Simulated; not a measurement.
Task: Free-standing sheets of Ge2H, lonsdaleite (111) sheet of 2 bilayers layer and RuF2, 1H MX2-type layer are relaxed with plane-wave PAW PBE. Aligned at the vacuum level, what band offsets and what type of junction result?

Result: Ge2H: VBM -4.54, CBM -4.13 eV; RuF2: VBM -7.23, CBM -6.48 eV. Valence offset 2.69 eV (Ge2H higher), conduction offset 2.35 eV (RuF2 lower): type III (broken gap).

Mismatch of the primitive lattice constants: 4.058 against 3.101 Å, 30.8 %.

Natural alignment of Kohn–Sham levels: no interface dipole, strain or quasiparticle shift.

Spin orders computed, not proven ground states: RuF2, 1H MX2-type layer ferromagnetic. All cells were relaxed under the symmetry of their starts (and spin orders); stability against distortions was not tested throughout. Scalar-relativistic: spin–orbit coupling is off unless named, which matters more the heavier the elements. Constructed layers (a layer type filled with these elements): Ge2H, lonsdaleite (111) sheet of 2 bilayers layer; RuF2, 1H MX2-type layer.

Potentials: the later of the program's two PAW sets.
